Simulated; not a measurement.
**Stress against strain in CuPd**

```yaml
crystal:
  lattice:
    - [2.98800, 0.00000, 0.00000]
    - [0.00000, 2.98800, 0.00000]
    - [0.00000, 0.00000, 2.98800]
  atoms:
    - { symbol: Cu, position: [0.00000, 0.00000, 0.00000] }
    - { symbol: Pd, position: [0.50000, 0.50000, 0.50000] }
```

Atoms are numbered in the order listed.

Conventional cell: a = 2.988 Å, b = 2.988 Å, c = 2.988 Å, α = 90.00°, β = 90.00°, γ = 90.00°. Around Cu (atom 1) lie 8 Pd at 2.59 Å. Pd (atom 2) has 8 Cu at 2.59 Å as nearest neighbours.

The cell comes from COD entry 9008813, which wasn't checked; take it as a given geometry.

Spin polarisation is left out, and whether a magnetic state lies lower isn't shown here.

These are results of an electronic-structure code, DFT, PBEsol, all-electron LAPW, scalar-relativistic, not measurements.

The runs use a Γ-centred 14×14×14 k mesh, Fermi–Dirac smearing of 0.05 eV, basis error target 0.25 meV/atom, no spin polarisation.

The strain is applied along the Cartesian axes of the cell as listed (γ is the engineering shear, twice εxy = εyz = εzx). Fractional coordinates are held (clamped ions).

σ is the change of stress from the unstrained cell, whose pressure is -4.60 GPa (positive in compression); in σ tension is positive, so slopes are stress–strain coefficients at that pressure. In a metal the k mesh adds noise.

Only quantities that a quadratic follows smoothly over the whole series are listed; rougher ones are left out.

```tsv
γ	σxy (GPa)
-0.0200	-2.08
-0.0100	-0.98
0.0000	0.00
0.0200	1.73
```

Task: Fit the series and read off the stiffness at zero strain.

Result: Least-squares fits y = p0 + p1 x + p2 x² to the rows give σxy (GPa): p1 = 95.1, p2 = -450. So C44 (clamped ions) = 95 GPa.

Task: One run, at γ = 0.0100, is withheld. Predict its row.

Result: The fits give 0.91; the run gave 0.90.

Time and hardware: 5 timed runs behind this (inputs of 2 atoms) took 26 s to 2.3 min of wall time each (median 2.2 min), on one thread of AMD EPYC 9R45 (Zen 5) or Arm Neoverse V2. Launch command: `dft run input.yaml --threads 1 --pin off --max-ram 3072MiB --backend cpu --events-out ev --progress --plain --runs-dir out`. The hosts were shared, so the times are rough. The program was a development build.
